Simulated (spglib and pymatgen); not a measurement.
BAsO4 in I-4

Space group I-4 (No. 82); a = b = 4.4919 Å, c = 6.8119 Å, α = β = γ = 90.00°

```json
[
 {"atom": "B", "site": "2d", "symmetry": "-4..", "x": "0.5000", "y": "0.0000", "z": "0.2500"},
 {"atom": "As", "site": "2a", "symmetry": "-4..", "x": "0.0000", "y": "0.0000", "z": "0.0000"},
 {"atom": "O", "site": "8g", "symmetry": "1", "x": "0.3409", "y": "0.2236", "z": "0.3675"}
]
```

Task: List all atoms of the conventional cell.

Result: 12 atoms, in fractional coordinates:

```
atom       x       y       z
----  ------  ------  ------
B     0.0000  0.5000  0.7500
B     0.5000  0.0000  0.2500
As    0.0000  0.0000  0.0000
As    0.5000  0.5000  0.5000
O     0.1591  0.2764  0.8675
O     0.2236  0.6591  0.6325
O     0.2764  0.8409  0.1325
O     0.3409  0.2236  0.3675
O     0.6591  0.7764  0.3675
O     0.7236  0.1591  0.1325
O     0.7764  0.3409  0.6325
O     0.8409  0.7236  0.8675
```

The structure is the DFT-relaxed one (GGA, GGA+U or r2SCAN) of Materials Project entry mp-3277. Analysis: spglib and pymatgen, 0.01 Å.
